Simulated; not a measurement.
MgO (rock salt, space group No. 225) under volume change, PBE (plane waves, PAW), scaled uniformly.

| V (Å³/atom) | E − E(relaxed) (meV/atom) | P (GPa) | gap on the k-mesh (eV) |
|---|---|---|---|
| 8.756 | 42.5 | 17.06 | 5.40 |
| 9.045 | 17.9 | 10.46 | 5.06 |
| 9.333 | 4.2 | 4.82 | 4.75 |
| 9.622 | 0.0 | -0.01 | 4.46 |
| 9.911 | 3.8 | -4.15 | 4.19 |
| 10.199 | 14.6 | -7.71 | 3.94 |
| 10.488 | 31.3 | -10.77 | 3.70 |

### Question
What does a third-order Birch–Murnaghan fit give for V₀, B₀ and B′?

### Answer
V₀ = 9.62 Å³/atom, B₀ = 149 GPa, B′ = 4.1.

### Question
How does the gap respond to pressure near equilibrium?

### Answer
dE_g/d ln V ≈ -9.3 eV, so dE_g/dP = −(dE_g/d ln V)/B₀ ≈ 63 meV/GPa (for the gap sampled on this mesh).

Space group Fm-3m (rock salt). The PBE relaxation started from a monoclinic tenorite-type cell and ended in rock salt. The volume moved by -31 % from the start of the relaxation.

Potentials: the later of the program's two PAW sets.
